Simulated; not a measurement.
GeO₂ (rutile), relaxed and computed with several functionals (plane waves, PAW). Much of their spread follows the volume that each gives.

```csv
functional,V (Å³/atom),B₀ by P(V) fit (GPa)
HSE06,9.27,239
PBE,9.75,188
r²SCAN,9.31,239
LDA,9.16,?
PBEsol,9.43,217
```

Problem. Fit a straight line to ln B₀ against ln V and predict the withheld value.

Solution. Least squares on the 4 shown rows: ln B₀ = -4.92 × ln V + (16.437), with a scatter of 1 %. For LDA this gives 255. The run itself gave 241, outside the scatter: the line misses something about this case.

All cells were relaxed under the symmetry of their starts (and spin orders); stability against distortions was not tested throughout. Scalar-relativistic: spin–orbit coupling is off unless named, which matters more the heavier the elements.

Potentials: the later of the program's two PAW sets.

The program is a plane-wave DFT code.
